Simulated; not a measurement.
A starting guess for W:

```xyz
2
Lattice="2.8225 0.0000 0.0000 -1.4113 2.4444 0.0000 0.0000 0.0000 4.6092" Properties=species:S:1:pos:R:3 pbc="T T T"
W      0.0000     1.6296     3.4569
W      1.4113     0.8148     1.1523
```

### Question
What pressure does DFT-r²SCAN with PAW potentials find here?

### Answer
5.0 GPa.

### Question
Cell and atoms are relaxed under the start's symmetry. What changes?

### Answer
The volume grows by 2.5 % and the energy changes by -99 meV/atom; space group P6_3/mmc. Structure at the end of this first relaxation, on a coarse k-mesh:
```xyz
2
Lattice="2.7554 0.0000 0.0000 -1.3777 2.3863 0.0000 0.0000 0.0000 4.9583" Properties=species:S:1:pos:R:3 pbc="T T T"
W      0.0000     1.5908     3.7188
W      1.3777     0.7954     1.2396
```

The start of the workflow was typed in or built on a structure type; the Crystallography Open Database copy checked does not list it. It is not the phase usual at ambient conditions (space group No. 229). Symmetry was held in the r²SCAN relaxation; whether a distortion lowers the energy is not shown. No spin polarisation was allowed. Scalar-relativistic: spin–orbit coupling is off unless named, which matters more the heavier the elements.

Potentials: the later of the program's two PAW sets.
